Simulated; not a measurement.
**MnNi3: do energies and stresses tell the same story?**

Method: DFT PBE, scalar-relativistic, plane waves, PAW.

Cutoff 420 eV; k points 12×12×12 on the computed 4-atom cell (Γ-centred); Gaussian smearing, width 0.10 eV; collinear spin from starting moments 3.49 0.64 0.64 0.64 μB.

Relaxed cell: Pm-3m, a = 3.566 Å, b = 3.566 Å, c = 3.566 Å, α = 90.00°, β = 90.00°, γ = 90.00°, 4 atoms in the primitive cell. Whether it is the stable form of this composition wasn't checked.

Energies at zero smearing and pressures from the stress tensor, at volumes with shape and atoms relaxed:
```json
{"V (Å³/atom)": "9.975", "E − E(first) (meV/atom)": "0.00", "P (GPa)": "30.77"}
{"V (Å³/atom)": "10.315", "E − E(first) (meV/atom)": "-54.77", "P (GPa)": "20.90"}
{"V (Å³/atom)": "10.655", "E − E(first) (meV/atom)": "-90.31", "P (GPa)": "12.65"}
{"V (Å³/atom)": "10.995", "E − E(first) (meV/atom)": "-109.72", "P (GPa)": "5.75"}
{"V (Å³/atom)": "11.335", "E − E(first) (meV/atom)": "-115.67", "P (GPa)": "0.01"}
{"V (Å³/atom)": "11.675", "E − E(first) (meV/atom)": "-110.48", "P (GPa)": "-4.76"}
{"V (Å³/atom)": "12.015", "E − E(first) (meV/atom)": "-96.09", "P (GPa)": "-8.75"}
{"V (Å³/atom)": "12.469", "E − E(first) (meV/atom)": "-65.07", "P (GPa)": "-13.10"}
```

Task: Check P = −dE/dV between neighbouring volumes, and get the bulk modulus from the pressures alone.

Result: With 1 eV/Å³ = 160.2 GPa:
```
middle V (Å³/atom)  −ΔE/ΔV (GPa) mean P (GPa)
            10.145        25.805        25.836
            10.485        16.747        16.777
            10.825         9.144         9.201
            11.165         2.800         2.881
            11.505        -2.442        -2.377
            11.845        -6.781        -6.755
            12.242       -10.961       -10.925
```

The two differ by 0.08 GPa at most. The mean of two end pressures misses the average over a step by about ΔV² P″/12, up to 0.14 GPa here; with that taken off 0.11 GPa remains. The stress is the derivative of the free energy, not of the energy at zero smearing, and with free energies 0.01 GPa remains. The largest site moment goes from 2.79 to 3.44 μB along the series, which bends P(V). Around V = 11.335 Å³/atom, the two neighbours give B = −V ΔP/ΔV = 11.335 × 10.52 / 0.680 = 175.3 GPa, against B0 = 174.4 GPa from the Birch–Murnaghan fit of the energies.

Only parallel moments were tried here.

Only this magnetic start was tried.

Cost: 9 of the runs behind this (inputs of 4 atoms) took 25 s to 3.1 min of wall time each (median 32 s), on one thread (processor not recorded). Of these: PBE single point (7 runs), 25 to 37 s each; PBE cell relaxation, 3.1 min. Launch command: `dft run input.yaml --threads 1 --pin off --max-ram 2560MiB --backend cpu --events-out ev --progress --plain --runs-dir out`. The times give a sense of scale, and aren't a controlled comparison. The program was a development build.
